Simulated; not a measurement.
The relaxed structure here is a generated cell of TiCo: the first start was made by placing the elements on the sites of a structure type, and the end was not matched to a known phase here, so it may be hypothetical. Known forms of TiCo include space group No. 221.

One starting cell of TiCo (a generated trial cell of TiCo in the AFLOW prototype AB_cP8_198_a_a (B20, as in FeSi)) was relaxed twice with the program (plane waves, PAW, scalar-relativistic): with PBEsol at 420 eV and with PBE at 420 eV. The PBEsol result:

Space group P2₁3 (No. 198); a = b = c = 4.7097 Å, α = β = γ = 90.00°

```tsv
atom	site	symmetry	x	y	z
Ti	4a	.3.	0.1669	0.1669	0.1669
Co	4a	.3.	0.8309	0.8309	0.8309
```

| quantity | PBEsol | PBE |
|---|---|---|
| space group | P2₁3 | P2₁3 |
| volume (Å³/atom) | 13.06 | ? |
| a (Å) | 4.710 | ? |
| gap (eV, no spin-orbit coupling) | 0.00 | ? |

**Question.** What does PBE give for the same quantities?

**Answer.** 
- volume (Å³/atom), PBE: 13.59
- a (Å), PBE: 4.773
- gap (eV, no spin-orbit coupling), PBE: 0.00

Both levels end in the same structure; PBE's volume is 4.1 % larger. Neither column is exact.

No spin polarisation in the result. A magnetic state may lie lower.

The run could not lose the symmetry of its start: the end is stationary, and may be a saddle point rather than a minimum.

The program is a code for electronic structure.
